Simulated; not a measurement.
SrZn2Sb2 in space group P-3m1 (No. 164; Zn on 2d, Sr on 1a, Sb on 2d) under volume change, plane-wave PAW PBE, shape and atoms relaxed at each volume.

| V (Å³/atom) | E − E(relaxed) (meV/atom) | P (GPa) |
|---|---|---|
| 25.366 | 35.1 | 4.87 |
| 26.202 | 14.7 | 2.98 |
| 27.038 | 3.5 | 1.37 |
| 27.874 | 0.0 | 0.00 |
| 28.710 | 3.1 | -1.16 |
| 29.547 | 11.8 | -2.15 |
| 30.383 | 25.3 | -2.99 |

**Question.** What does a third-order Birch–Murnaghan fit give for V₀, B₀ and B′?

**Answer.** V₀ = 27.88 Å³/atom, B₀ = 42.0 GPa, B′ = 4.4.

The workflow started from an entry of the Crystallography Open Database (COD). Whether it is the stable phase at ambient conditions was not checked. The PBE relaxation kept the symmetry of its start; whether a distortion lowers the energy is not shown. Spin–orbit coupling is left out wherever it is not named.

Potentials: the later of the program's two PAW sets.
